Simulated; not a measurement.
Crystals of one structure type (rock salt) and one family of elements, relaxed and computed with plane-wave PAW PBE.

```csv
crystal,V (Å³/atom),"highest Γ mode, no LO–TO term (cm⁻¹)"
NaF,12.99,224
LiCl,17.08,167
KF,19.91,?
LiBr,20.92,141
RbCl,37.58,102
KBr,37.69,100
KI,46.31,88
```

### Question
Fit a straight line to ln ω against ln V and predict the withheld value.

### Answer
Least squares on the 6 shown rows: ln ω = -0.70 × ln V + (7.143), with a scatter of 4 %. For KF this gives 156. The run itself gave 165, above the line by somewhat more than the scatter.

All cells were relaxed under the symmetry of their starts (and spin orders); stability against distortions was not tested throughout. Scalar-relativistic: spin–orbit coupling is off unless named, which matters more the heavier the elements.

Potentials: the later of the program's two PAW sets.
